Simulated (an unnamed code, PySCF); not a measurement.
## H2AlF (SMILES [F][AlH2]): properties at several levels of theory

**Molecular properties.** Dipole moment: 1.55 D (HF/def2-TZVPD, PySCF) [1]. Dipole moment: 1.45 D (PBE0/def2-TZVPD, PySCF) [1]. Highest occupied level: -12.09 eV (HF/def2-TZVPD, PySCF) [1]. Highest occupied level: -8.82 eV (PBE0/def2-TZVPD, PySCF) [1]. Mean static polarisability: 25.2 bohr³ (HF/def2-TZVPD, PySCF) [1]. Mean static polarisability: 28.2 bohr³ (PBE0/def2-TZVPD, PySCF) [1]. Orbital gap: 13.23 eV (HF/def2-TZVPD, PySCF) [1]. Orbital gap: 7.41 eV (PBE0/def2-TZVPD, PySCF) [1]. Atomisation energy: 286.8 kcal/mol (CCSD(T)/CBS(cc-pV(Q+d)Z,cc-pV(5+d)Z) + [CCSDT(Q) - CCSD(T)]/cc-pV(Q+d)Z + [CCSDTQ - CCSDT(Q)]/cc-pV(D+d)Z + core + X2C, the unnamed code) [2].

[1] gas phase, geometry TPSSh-D3(BJ)/def2-TZVP. [2] electronic, to ground-state atoms. No spin-orbit coupling.

Levels differ between rows, so values are not all on one footing.
